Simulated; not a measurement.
GaSe:
```cif
data_Ga4Se4
_chemical_formula_sum 'Ga4 Se4'
_space_group_name_H-M_alt 'P 1'
_space_group_IT_number 1
_cell_length_a 3.71099
_cell_length_b 3.71099
_cell_length_c 15.73941
_cell_angle_alpha 90.000
_cell_angle_beta 90.000
_cell_angle_gamma 120.000
loop_
_space_group_symop_operation_xyz
  'x, y, z'
loop_
_atom_site_label
_atom_site_type_symbol
_atom_site_fract_x
_atom_site_fract_y
_atom_site_fract_z
_atom_site_occupancy
Ga1 Ga 0.33333 0.66667 0.17363 1
Ga2 Ga 0.66667 0.33333 0.67363 1
Ga3 Ga 0.66667 0.33333 0.82637 1
Ga4 Ga 0.33333 0.66667 0.32637 1
Se1 Se 0.33333 0.66667 0.59974 1
Se2 Se 0.66667 0.33333 0.09974 1
Se3 Se 0.66667 0.33333 0.40026 1
Se4 Se 0.33333 0.66667 0.90026 1
```

This is the LDA-relaxed structure.

### Question
All from LDA (plane waves, PAW), unless another level is named. Estimate the Born charges (a third of the trace).

### Answer
Ga +1.74, Se -1.74 e.

### Question
What about the electronic dielectric constant ε∞ (DFPT)?

### Answer
8.54 (xx = yy), 7.22 (zz).

### Question
Next, the Bader charges?

### Answer
Ga +0.62, Se -0.62 e.

Space group P6_3/mmc. The LDA relaxation kept the symmetry of its start. A crystal of weakly bound layers computed without a dispersion correction: the cell and the soft elastic constants depend strongly on that. Spin–orbit coupling is left out wherever it is not named.

Potentials: the later of the program's two PAW sets.
